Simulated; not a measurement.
TaAl:
Space group Pm-3m (No. 221); a = b = c = 3.196 Å, α = β = γ = 90.00°

| atom | site | symmetry | x | y | z |
|---|---|---|---|---|---|
| Ta | 1a | m-3m | 0.0000 | 0.0000 | 0.0000 |
| Al | 1b | m-3m | 0.5000 | 0.5000 | 0.5000 |

Relaxed with PBEsol.

### Question
Decompose the optical modes at the zone centre into irreducible representations, and say which are infrared and Raman allowed.

### Answer
Point group m-3m: Γ_opt = T1u. Infrared: T1u. Raman: none.

### Question
Assign frequencies (DFPT, PBEsol (plane waves, PAW)).

### Answer
T1u 296 cm⁻¹.

The start of the workflow was typed in or built on a structure type; neither database checked (COD, Materials Project) lists it. Whether it is the stable phase at ambient conditions was not checked. The cell was relaxed with PBEsol under the symmetry of its start. At this level the phase is mechanically unstable. No spin polarisation was allowed. As this level gives no gap, phonon frequencies hold no LO–TO term and depend on the k-mesh and smearing (Fermi–Dirac, 0.1 eV here). Scalar-relativistic: spin–orbit coupling is off unless named, which matters more the heavier the elements.

Potentials: the earlier of the program's two PAW sets. The files were generated under PBE; for other functionals the program regenerates the frozen cores, and for LDA and PBEsol the local potential too.
